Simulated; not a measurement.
An input:

Input:
```yaml
crystal:
  lattice:
    - [2.1225727391, 1.2254679423, 13.4269559968]
    - [-2.1225727391, 1.2254679423, 13.4269559968]
    - [0.0, -2.4509358846, 13.4269559968]
  atoms:
    - { symbol: Ge, position: [0.0, 0.0, 0.0] }
    - { symbol: Sb, position: [0.4241474651, 0.4241474651, 0.4241474651] }
    - { symbol: Sb, position: [0.5758525349, 0.5758525349, 0.5758525349] }
    - { symbol: Te, position: [0.1335677263, 0.1335677263, 0.1335677263] }
    - { symbol: Te, position: [0.8664322737, 0.8664322737, 0.8664322737] }
    - { symbol: Te, position: [0.2919643125, 0.2919643125, 0.2919643125] }
    - { symbol: Te, position: [0.7080356875, 0.7080356875, 0.7080356875] }
kpoints:
  mp_grid: { grid: [8, 8, 8] }
basis: { xc_grid: 2 }
hamiltonian:
  xc: pbe
  dispersion: d3bj
  pseudopotentials: { kind: paw }
scf:
  occupations: { method: gaussian, width: 0.01 }
relax:
  f_tol: 0.002
  max_steps: 60
  cell: { stress_tol: 0.008 }
output: { eigenvalues: true }
```

Task: How many symmetry operations and irreducible k-points will the run report?

Result: 12 operations, 65 of 512 k-points.

Task: With a cutoff of 420 eV, how many plane waves at Γ?

Result: 4047.

It took roughly 4 core-minutes on shared server cores.

Space group R-3m. The cell was relaxed with PBE+D3(BJ) under the symmetry of its start. Scalar-relativistic: spin–orbit coupling is off unless named, which matters more the heavier the elements.

Potentials: the later of the program's two PAW sets.

The program is a plane-wave DFT code.
